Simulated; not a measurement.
## From formation energies to a reaction energy: ZrTiSi4

Method: DFT PBE, scalar-relativistic, plane waves, PAW. All cells share a 420 eV cutoff and Γ-centred k meshes spaced at most about 0.3 Å⁻¹ (about 0.25 or finer for metals, 2π included). No spin polarisation.

Formation energies are uncorrected and refer to the elements' standard structures at the same level.

Temperature and zero-point effects are left out.

A trial structure of ZrTiSi4 (reached from: Ti/Zr ordered on a cell of TiSi2; relaxed: space group F222 (No. 22), a = 4.971 Å, b = 8.513 Å, c = 8.791 Å) has a formation energy of -0.530 eV/atom. At its composition the lowest mixture among the elements and 17 reference phases computed alike (others may be missing) consists of these:

| phase | source | ΔE_f (eV/atom) |
| --- | --- | --- |
| TiSi2 (Cmcm) | Materials Project | -0.566 |
| ZrSi2 (Cmcm) | Materials Project | -0.666 |

**Question.** Write the balanced decomposition and find its energy per atom, per formula unit and per mole of formula units.

**Answer.** Balancing Zr, Ti and Si gives ZrTiSi4 → TiSi2 + ZrSi2. The left side holds 6 atoms, and the products take 3/6 (TiSi2) and 3/6 (ZrSi2) of them. The mixture therefore lies at 3/6 × (-0.566) + 3/6 × (-0.666) = -0.616 eV/atom. The reaction energy is -0.616 − (-0.530) = -0.086 eV/atom. Times 6 atoms that is -0.516 eV per ZrTiSi4, and times 96.485 it is -50 kJ per mole of ZrTiSi4. Decomposition is downhill, so the trial structure is unstable against this mixture.
